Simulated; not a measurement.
The following input was run with an electronic-structure code.

```yaml
crystal:
  lattice:
    - [2.7123953776, 0.0, 0.0]
    - [-1.3561976889, 2.3490033022, 0.0]
    - [0.0, 0.0, 4.5609983909]
  atoms:
    - { symbol: Ru, position: [0.0, 0.0, 0.5] }
    - { symbol: Rh, position: [0.66666667, 0.33333333, 0.0] }
basis:
  ecutwfc: 420
kpoints:
  mp_grid: { grid: [18, 18, 10] }
hamiltonian:
  xc: pbesol
scf:
  occupations: { method: gaussian, width: 0.1 }
output:
  forces: true
  stress: true
  eigenvalues: true
  write_density: true
  write_potential: true
  elf: true
  volumetric_format: npy
```

Run as
```bash
dft run input.yaml --threads 1 --pin off --max-ram 1331MiB --backend cpu --events-out ev --progress --plain --runs-dir out
```

Computed with an electronic-structure code, DFT PBEsol, scalar-relativistic, plane waves, PAW.

From the run's log, abridged (final results; tables in files aren't shown):

```
SCF 1 converged in 7 iterations: F = -12154.987364 eV  dr2 = 4.96e-9
SCF converged after 7 iterations
Free energy (F): -12154.987364 eV
Harris-Foulkes:  -12154.987364 eV  (|F-HF|=3.10e-9)
Internal energy: -12154.976473 eV  (E = F + TS)
E sigma→0 (E₀):  -12154.981919 eV
Entropy (-TS):   -0.010891 eV (-5.445 meV/atom)
Fermi energy:    21.207476 eV
--- Per-component energies (eV) ---
  E_band       = -192.323420
  E_kinetic    = 1082.497474
  E_local      = -2965.397381  (includes V_loc(G=0)·N_el)
  E_nonlocal   = 700.783586
  E_hartree    = 998.728456
  E_xc         = -408.186634
  E_vxc        = -514.113394  (∫ρ·V_xc dr)
  E_paw        = -6922.901400  (= ΣΔE_a)
  E_vpaw       = -493.549272  (= ΣTr[D̂ρ^β])
  E_aug_tail   = 0.000653  (compensation charges beyond the density's cutoff)
  E_ewald      = -4641.030723
  E_core_change = 0.529496  (= ΣΔE_core)
  E_smearing   = -0.010891  (= −TS)
--- Forces (eV/Å), atoms counted from 1 ---
  atom   1  Ru     0.00000000     0.00000000     0.00000000
  atom   2  Rh     0.00000000     0.00000000     0.00000000
--- Stress (GPa, compression-positive) ---
      -15.259749       0.000000       0.000000
        0.000000     -15.259749       0.000000
        0.000000       0.000000     -31.477428
  P = ⅓ Tr σ = -20.6656 GPa (-206.656 kbar)
--- Band table (eV; the first three rows and the last of 222) ---
  k-point 0: bands = ["-57.5835", "-51.7284", "-25.5105", "-25.1963", "-25.1963", "-21.7221", "-21.3018", "-21.3018", "13.4325", "15.3563", "18.1839", "18.4440", "18.4440", "19.1922", "19.1922", "19.8412", "19.8412", "21.5656", "21.8317", "21.8317", "29.1910"]
  k-point 1: bands = ["-57.5835", "-51.7285", "-25.5080", "-25.1963", "-25.1963", "-21.7256", "-21.3019", "-21.3019", "13.5261", "15.3749", "18.1507", "18.4232", "18.4232", "19.1367", "19.1367", "19.9386", "19.9386", "21.2247", "21.8228", "21.8228", "29.6490"]
  k-point 2: bands = ["-57.5834", "-51.7286", "-25.5017", "-25.1962", "-25.1962", "-21.7347", "-21.3020", "-21.3020", "13.7975", "15.4196", "18.0633", "18.3784", "18.3784", "19.0155", "19.0155", "20.1711", "20.1711", "20.4115", "21.7876", "21.7876", "30.8128"]
  k-point 221: bands = ["-57.5076", "-51.6137", "-25.5635", "-25.5540", "-25.4124", "-21.8029", "-21.7949", "-21.6294", "16.7504", "16.7866", "17.2639", "17.2796", "18.1647", "18.6362", "19.6145", "19.7423", "21.6105", "22.0272", "28.5117", "29.1437", "30.6085"]
```

Self-consistency was reached.

Timing: the PBEsol single point behind this (2 atoms in its input) took 36 s of wall time on one thread (processor not recorded). The program was a development build.
